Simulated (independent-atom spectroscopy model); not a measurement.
Line intensities are computed for a thin foil, without absorption or detector efficiency. Only a fixed set of main lines is modelled (Kα, Kβ; from Sc Lℓ, Lη, Lα, Lβ1-4,6,15, Lγ1-3; from Gd Mα and Mβ, which are rough), and Siegbahn partners within 80 eV are merged at their weighted mean. Lines under 0.5 % are left out. Conditions: 60 keV beam, spectrum up to 20 keV.

Problem. Which composition gives this spectrum?

```
energy (keV)  relative intensity
       0.677               100.0
       2.270                61.9
       2.362                32.3
       3.795                 1.2
       4.285                32.6
       4.620                14.4
       4.690                 5.6
       4.935                 5.0
       5.281                 2.2
       5.549                 1.3
       8.953                 1.4
      10.172                 2.8
      10.268                24.5
      11.931                 1.1
      12.213                 9.0
      12.269                 5.2
      12.390                 1.3
      14.291                 1.8
```

In this model the signal per atom, relative to the largest, is 0.404 for the peak at 0.677, 1.00 for the peak at 2.270, 0.526 for the peak at 4.285.

A. Cs₃TlF₆
B. CsTlF₃
C. Cs₂Tl₂F₅
D. CsTlF₄

Solution. D. Assignments: 0.677 F Kα1,2, 2.270 Tl Mα1,2, 2.362 Tl Mβ, 3.795 Cs Lℓ, 4.285 Cs Lα1,2, 4.620 Cs Lβ1, 4.690 Cs Lβ3,4, 4.935 Cs Lβ2,15, 5.281 Cs Lγ1, 5.549 Cs Lγ2,3, 8.953 Tl Lℓ, 10.172 Tl Lα2, 10.268 Tl Lα1, 11.931 Tl Lβ4, 12.213 Tl Lβ1, 12.269 Tl Lβ2,15, 12.390 Tl Lβ3, 14.291 Tl Lγ1. Intensity over signal per atom gives F 100.0/0.404 ≈ 250, Tl 61.9/1.00 ≈ 62, Cs 32.6/0.526 ≈ 62, in the ratio 4 : 1 : 1.
